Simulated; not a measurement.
Trial structure of TbSbO3, not yet relaxed:

```cif
data_structure
_symmetry_space_group_name_H-M 'P4/mmm'
_symmetry_Int_Tables_number 123
_cell_length_a 4.6329
_cell_length_b 4.6329
_cell_length_c 4.6028
_cell_angle_alpha 90.000
_cell_angle_beta 90.000
_cell_angle_gamma 90.000
_cell_volume 98.79
loop_
_atom_site_label
_atom_site_type_symbol
_atom_site_symmetry_multiplicity
_atom_site_Wyckoff_symbol
_atom_site_fract_x
_atom_site_fract_y
_atom_site_fract_z
_atom_site_occupancy
Tb1 Tb 1 a 0.00000 0.00000 0.00000 1
Sb1 Sb 1 d 0.50000 0.50000 0.50000 1
O1 O 2 e 0.00000 0.50000 0.50000 1
O2 O 1 b 0.00000 0.00000 0.50000 1
```

The calculation used DFT PBE, scalar-relativistic, plane waves, PAW, and for the lanthanide a 4f-in-core norm-conserving potential. Cutoff 690 eV; k points 4×4×4 on the computed 5-atom cell (Γ-centred); Gaussian smearing, width 0.10 eV; no spin polarisation.

The zero of energy is the elements' standard structures at the same level (O₂ as a molecule); no fitted shifts are applied.

Q: How far from equilibrium is it?

A: The pressure is -10.2 GPa (the mean over three directions, positive in compression), the largest force is 0.00 eV/Å (symmetry fixes the atoms), and the energy is −0.71 eV/atom against the elements. The shortest distance is 2.30 Å.

Q: Is it a good guess?

A: A rough one: relaxing gains about 0.22 eV/atom (the start's value is from the coarse mesh, so the gain is rough) in 10 ionic steps and ends at −0.93 eV/atom on the finer mesh. The symmetry stays P4/mmm (No. 123). The volume per atom shrinks by 10.1 %, from 19.8 to 17.8 Å³. The shortest distance goes from 2.30 Å (Tb–O) to 2.04 Å (Tb–O). The ratio c/a of the conventional cell changes by a factor of 0.88. Conventional cell: a = 4.662 Å, c = 4.086 Å. Around Tb lie 2 O at 2.04 Å and 8 O at 3.10 Å; Sb has 4 O at 2.33 Å; O on a site of symmetry mmm is surrounded by 2 O at 2.33 Å and 2 Sb at 2.33 Å; 1 more site not described.

The last run used an 8×8×10 mesh (in the run's order of axes) for its 5-atom cell and Gaussian smearing of 0.10 eV. Spin–orbit coupling, which can matter for Sb, is left out. The relaxation can't lower the symmetry of the start, and the grade says only how near the guess is to its own end. Symmetry constrained the relaxation, so the result can be a saddle point. Another cell of TbSbO3 relaxed alike, in Pm-3m, lies 0.54 eV/atom lower, so this cell isn't the stable form at this level.

The lanthanide is trivalent by construction, without f bands, f moments or other valences. The reference runs of the other elements, and any phases without the lanthanide, used 420 eV, which shifts energies against them by under 10 meV/atom. The lanthanide's reference is the lowest of its hcp, dhcp and fcc cells.

Wall-clock times with 5 atoms in the input, where recorded: PBE single point, 15 s; PBE cell relaxation (3 runs), 88 s to 4.9 min each. They ran on one thread of AMD EPYC (Zen 3). Launch command: `dft run input.yaml --threads 1 --pin off --max-ram 2560MiB --backend cpu --events-out ev --progress --plain --runs-dir out`. This isn't a like-for-like benchmark. The hosts were shared, so the times are rough. The program was a development build.
